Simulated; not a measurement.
Starting cell, TiPbO₃ (cubic perovskite):

```xyz
5
Lattice="3.9665 0.0000 0.0000 0.0000 3.9665 0.0000 0.0000 0.0000 3.9665" Properties=species:S:1:pos:R:3 pbc="T T T"
Pb     0.0000     0.0000     0.0000
Ti     1.9832     1.9832     1.9832
O      0.0000     1.9832     1.9832
O      1.9832     1.9832     0.0000
O      1.9832     0.0000     1.9832
```

In each cell atom 3 (O, nearest neighbour Ti at 1.983 Å; its periodic images, 4.0 Å or more away, move with it) moves by s·(-1.000, 0.000, 0.000) (towards the nearest neighbour), the rest being held.

Level of theory: PBE (plane waves to 420 eV, PAW, scalar-relativistic). k mesh 7×7×7 (Γ-centred), Fermi-Dirac smearing 0.05 eV. E stands for the smeared free energy. Stress and pressure are positive under compression. Left out: 4 of 11 points, with atoms too close for the PAW data. Spin-orbit coupling is left out, though Pb is heavy. This is a high-temperature form of TiPbO3. TiPbO3 is run without spin polarisation. TiPbO3 was relaxed with its symmetry unable to fall. ΔE is measured from the undisplaced structure.

Estimate the ΔE (meV/cell) and P (GPa) for s (Å) = -0.240, -0.160, -0.080, 0.080, 0.160, 0.240.


```
s (Å)   ΔE (meV/cell)  P (GPa)
------  -------------  -------
-0.240          281.5     4.99
-0.160          107.9     2.16
-0.080           24.4     0.53
0.080            24.4     0.53
0.160           107.9     2.16
0.240           281.5     4.99
```

(A displaced cell: forces are minus the slopes of the energy, force constants its curvatures, and phonons follow from these.)
